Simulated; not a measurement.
The relaxed structure here is a generated cell of Ti3Al: the first start was made by placing the elements on the sites of a structure type, and the end was not matched to a known phase here, so it may be hypothetical. Known forms of Ti3Al include space group No. 194.

The end point of a relaxation of Ti$_{3}$Al. Space group C2/m (No. 12). The numbers are results of PBE (plane waves to 420 eV, PAW, scalar-relativistic), not measurements.

Space group C2/m (No. 12); a = 5.0565 Å, b = 8.8305 Å, c = 6.9577 Å, α = 90.00°, β = 105.01°, γ = 90.00°

```tsv
atom	site	symmetry	x	y	z
Al	4g	2	0.0000	0.1609	0.0000
Ti	4i	m	0.2682	0.0000	0.3443
Ti	8j	1	0.2773	0.3299	0.3326
```
(The calculation used a cell of 8 atoms; values per cell refer to that cell.)

```yaml
volume_per_atom: 18.75 Å³
band_gap: zero (metallic)
Density of states at the Fermi level: about 0.71 states/eV/atom (0.05 eV Fermi–Dirac broadening, 11×11×7 k-mesh)
shortest_distances: Ti–Ti 2.75 Å; Al–Ti 2.80 Å; Al–Al 2.84 Å
k-mesh: 11×11×7
```

No spin polarisation in the result.

The run could not lose the symmetry of its start, so the end can be a saddle point.
